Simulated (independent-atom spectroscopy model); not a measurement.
# X-ray reflectivity of Si / ZnO / SiC

Calculated: specular X-ray reflectivity by Parratt recursion with Névot-Croce roughness and Henke factors; no beam divergence or background; θ is the grazing angle of incidence, not 2θ. Photon energy 17479.3 eV; layers from the top.

```csv
layer,density (g/cm³),thickness (nm),roughness of its top (nm)
Si,2.01,9.61,0.36
ZnO,4.97,5.13,0.58
SiC,3.21,substrate,0.51
```

| θ (°) | log₁₀ R |
| --- | --- |
| 0.08 | -0.01 |
| 0.11 | -0.03 |
| 0.14 | -0.94 |
| 0.17 | -1.61 |
| 0.2 | -1.49 |
| 0.23 | -1.60 |
| 0.26 | -1.95 |
| 0.29 | -2.62 |
| 0.32 | -3.60 |
| 0.35 | -3.31 |
| 0.38 | -3.25 |
| 0.41 | -3.45 |
| 0.44 | -3.58 |
| 0.47 | -3.59 |
| 0.5 | -3.78 |
| 0.53 | -4.39 |
| 0.56 | -4.85 |
| 0.59 | -4.09 |
| 0.62 | -3.89 |
| 0.65 | -4.01 |
| 0.68 | -4.43 |
| 0.71 | -5.46 |
| 0.74 | -5.71 |
| 0.77 | -5.14 |
| 0.8 | -5.17 |
| 0.83 | -5.25 |
| 0.86 | -5.11 |
| 0.89 | -5.08 |
| 0.92 | -5.33 |
| 0.95 | -6.15 |
| 0.98 | -6.44 |
| 1.01 | -5.59 |
| 1.04 | -5.44 |
| 1.07 | -5.61 |
| 1.1 | -6.08 |
| 1.13 | -6.59 |
| 1.16 | -6.40 |
| 1.19 | -6.35 |
| 1.22 | -6.52 |
| 1.25 | -6.56 |

The reflectivity stays below one half from 0.14° on. Away from its ends the grid shows 7 minima deeper than 0.02 in log₁₀ R, and log₁₀ R is -6.6 at 1.25°.
